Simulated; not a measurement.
AlB2W2 in space group P-6m2 (No. 187; W on 2h, Al on 1a, B on 1b, B on 1f), r²SCAN in a plane-wave PAW code, all energies at zero smearing, with the estimated change up to a 700 eV cutoff added, with one set of potentials and settings (totals compare only within such a set). Cell of 5 atoms (2 W, 1 Al, 2 B): -21650.928 eV.

| element | reference phase | E (eV/atom) |
|---|---|---|
| W | Im-3m, 1 atoms in the cell | -10398.2538 |
| Al | Fm-3m, 1 atoms in the cell | -540.4106 |
| B | R-3m, 12 atoms in the cell | -156.5545 |

Formation energy per atom, worked out: (-21650.928 − 2×(-10398.2538) − 1×(-540.4106) − 2×(-156.5545))/5 = -0.180 eV/atom (-17 kJ per mol of atoms), at 0 K, without zero-point energy or fitted corrections.

The start of the workflow was typed in or built on a structure type; neither database checked (COD, Materials Project) lists it. Whether it is the stable phase at ambient conditions was not checked. The r²SCAN relaxation kept the symmetry of its start; whether a distortion lowers the energy is not shown. No spin polarisation was allowed. The references are the lowest solids computed at this level, not always the standard phases. Scalar-relativistic: spin–orbit coupling is off unless named, which matters more the heavier the elements.

Potentials: the earlier of the program's two PAW sets. The files were generated under PBE; for other functionals the program regenerates the frozen cores, and for LDA and PBEsol the local potential too.
